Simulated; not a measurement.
AgNO$_{3}$:
```xyz
5
Lattice="2.5362 1.4643 2.6858 -2.5362 1.4643 2.6858 0.0000 -2.9285 2.6858" Properties=species:S:1:pos:R:3 pbc="T T T"
Ag     0.0000     0.0000     8.0072
N      0.0000     0.0000     4.6336
O      0.0000    -1.2538     4.6534
O      1.0858     0.6269     4.6534
O     -1.0858     0.6269     4.6534
```

Relaxed with r²SCAN+D4.

### Question
Give charges and volumes of the independent atoms from Bader basins, plane-wave PAW r²SCAN+D4.

### Answer


| atom | Bader charge (e) | Bader volume (Å³) |
|---|---|---|
| Ag1 | +0.80 | 18.1 |
| N2 | +0.87 | 5.5 |
| O3 | -0.56 | 12.1 |

Space group R3m. The first step of the workflow began from a Materials Project structure, measured or hypothetical; the Crystallography Open Database files this formula in space group No. 160, but the cells were not matched. Whether it is the stable phase at ambient conditions was not checked. The r²SCAN+D4 relaxation kept the symmetry of its start; whether a distortion lowers the energy is not shown. No spin polarisation was allowed.

Potentials: the later of the program's two PAW sets.
